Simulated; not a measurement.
HfAs$_{4}$Si$_{2}$:
```yaml
crystal:
  lattice:
    - [3.77769, 0.00000, 0.00000]
    - [-1.88885, 3.27158, 0.00000]
    - [0.00000, 0.00000, 46.00000]
  atoms:
    - { symbol: As, position: [0.33333, 0.66667, 0.39254] }
    - { symbol: Si, position: [0.66667, 0.33333, 0.41543] }
    - { symbol: As, position: [0.66667, 0.33333, 0.46610] }
    - { symbol: Hf, position: [0.00000, 0.00000, 0.50000] }
    - { symbol: As, position: [0.33333, 0.66667, 0.53390] }
    - { symbol: Si, position: [0.33333, 0.66667, 0.58457] }
    - { symbol: As, position: [0.66667, 0.33333, 0.60746] }
```
The layer is periodic in x and y and isolated along z.

Relaxed with PBE.

Problem. Decompose the optical modes at Γ and say which are infrared and Raman allowed.

Solution. Point group -3m: 3A1g + 3A2u + 3Eg + 3Eu. Infrared: A2u, Eu. Raman: A1g, Eg.

Problem. Assign frequencies (DFPT, PBE in a plane-wave PAW code).

Solution. Eg 42, Eu 48, A1g 97, Eu 130, Eg 135, A2u 135, A2u 236, A1g 237, Eu 348, Eg 349, A2u 439, A1g 442 cm⁻¹.

Space group P-3m1 (MA2Z4 (octahedral core, outer Z over the far inner Z)-type). The layer was typed in or built on a layer type; whether it exists free-standing was not checked. The cell was relaxed with PBE under the symmetry of its start; whether a distortion lowers the energy is not shown. No spin polarisation was allowed. As this level gives no gap, phonon frequencies hold no LO–TO term and depend on the k-mesh and smearing (Fermi–Dirac, 0.1 eV here). Scalar-relativistic: spin–orbit coupling is off unless named, which matters more the heavier the elements.

Potentials: the later of the program's two PAW sets.
